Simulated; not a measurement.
GdCu (CsCl type, Pm-3m) at seven volumes, r²SCAN in a plane-wave PAW code, scaled uniformly. One row is withheld.

| V (Å³/atom) | P (GPa) |
|---|---|
| 19.315 | 8.05 |
| 19.951 | 4.97 |
| 20.588 | 2.30 |
| 21.225 | 0.00 |
| 21.862 | -1.99 |
| 22.498 | -3.70 |
| 23.135 | ? |

Question: Fit the shown pressures and predict the withheld one.

Answer: P = (3/2)B₀(x^(7/2) − x^(5/2))[1 + (3/4)(B′ − 4)(x − 1)] with x = (V₀/V)^(2/3). Least squares on the six rows gives V₀ = 21.225 Å³/atom, B₀ = 71.2 GPa, B′ = 3.87. At V = 23.135, x = 0.9442 and P = -5.19 GPa. The run itself gave -5.17 GPa.

The workflow started from an entry of the Crystallography Open Database (COD). Its standing as an ambient phase is unchecked. The cell was relaxed with r²SCAN under the symmetry of its start; its stability against distortions is not shown here. Spin order of the final state: ferromagnetic, the only order run, not a proven ground state. Caveat: open 4f shells can settle in a state that is not the lowest. Other orbital occupations within this spin state were not tried. No Hubbard U is applied. Scalar-relativistic: spin–orbit coupling is off unless named, which matters more the heavier the elements.

Potentials: the later of the program's two PAW sets.
